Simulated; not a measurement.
A relaxation computed with an electronic-structure code, from input to last step.

```yaml
crystal:
  lattice:
    - [0.0, 3.3440610878, 3.3440610878]
    - [3.3440610878, 0.0, 3.3440610878]
    - [3.3440610878, 3.3440610878, 0.0]
  atoms:
    - { symbol: K, position: [0.75, 0.75, 0.75] }
    - { symbol: K, position: [0.25, 0.25, 0.25] }
    - { symbol: Pt, position: [0.0, 0.0, 0.0] }
basis:
  ecutwfc: 420
kpoints:
  mp_grid: { grid: [8, 8, 8] }
hamiltonian:
  xc: pbe
scf:
  occupations: { method: gaussian, width: 0.02 }
output:
  forces: true
  stress: true
  eigenvalues: true
relax:
  adjacent_minimum: "off"
  f_tol: 0.008
  max_steps: 50
  cell: { stress_tol: 0.08, p_target: 20.0 }
```

```bash
dft run input.yaml --threads 1 --pin off --max-ram 1331MiB --backend cpu --events-out ev --progress --plain --runs-dir out
```

These are results of DFT PBE, scalar-relativistic, plane waves, PAW, not measurements.

Of 5 frames 5 are shown, positions in Å and forces in eV/Å; the SCF threshold varies from step to step. Steps run on the plane waves of an earlier cell, with a Pulay correction in the pressure. The basis is chosen afresh for the last frame, the zero of the energies, and at times for earlier ones too; energy and pressure step there, also at an unchanged geometry. The relaxation lowers the enthalpy F + PV at the target pressure, so the free energy itself can rise. The mark taken_back stands on steps that the optimiser undid.

```xyz
3
Lattice="0.0000 3.3441 3.3441 3.3441 0.0000 3.3441 3.3441 3.3441 0.0000" Properties=species:S:1:pos:R:3:forces:R:3 pbc="T T T" step=1 free_energy_over_end_meV_per_atom=-176.14 pressure_GPa=14.79
K     5.0161    5.0161    5.0161    0.0000    0.0000    0.0000
K     1.6720    1.6720    1.6720    0.0000    0.0000    0.0000
Pt    0.0000    0.0000    0.0000    0.0000    0.0000    0.0000
3
Lattice="0.0000 3.1972 3.1972 3.1972 0.0000 3.1972 3.1972 3.1972 0.0000" Properties=species:S:1:pos:R:3:forces:R:3 pbc="T T T" step=2 free_energy_over_end_meV_per_atom=217.77 pressure_GPa=26.57 taken_back
K     4.7958    4.7958    4.7958    0.0000    0.0000    0.0000
K     1.5986    1.5986    1.5986    0.0000    0.0000    0.0000
Pt    0.0000    0.0000    0.0000    0.0000    0.0000    0.0000
3
Lattice="0.0000 3.2758 3.2758 3.2758 0.0000 3.2758 3.2758 3.2758 0.0000" Properties=species:S:1:pos:R:3:forces:R:3 pbc="T T T" step=3 free_energy_over_end_meV_per_atom=-17.06 pressure_GPa=19.54
K     4.9137    4.9137    4.9137    0.0000    0.0000    0.0000
K     1.6379    1.6379    1.6379    0.0000    0.0000    0.0000
Pt    0.0000    0.0000    0.0000    0.0000    0.0000    0.0000
3
Lattice="0.0000 3.2694 3.2694 3.2694 0.0000 3.2694 3.2694 3.2694 0.0000" Properties=species:S:1:pos:R:3:forces:R:3 pbc="T T T" step=4 free_energy_over_end_meV_per_atom=-0.18 pressure_GPa=20.04
K     4.9041    4.9041    4.9041    0.0000    0.0000    0.0000
K     1.6347    1.6347    1.6347    0.0000    0.0000    0.0000
Pt    0.0000    0.0000    0.0000    0.0000    0.0000    0.0000
3
Lattice="0.0000 3.2694 3.2694 3.2694 0.0000 3.2694 3.2694 3.2694 0.0000" Properties=species:S:1:pos:R:3:forces:R:3 pbc="T T T" step=5 free_energy_over_end_meV_per_atom=0.00 pressure_GPa=20.04
K     4.9041    4.9041    4.9041    0.0000    0.0000    0.0000
K     1.6347    1.6347    1.6347    0.0000    0.0000    0.0000
Pt    0.0000    0.0000    0.0000    0.0000    0.0000    0.0000
```

Spin–orbit coupling is left out, which can shift energies with elements as heavy as these.

Time and hardware: the run behind this (3 atoms in its input) needed 18 s of wall time on one thread (processor not recorded). The program was a development build.
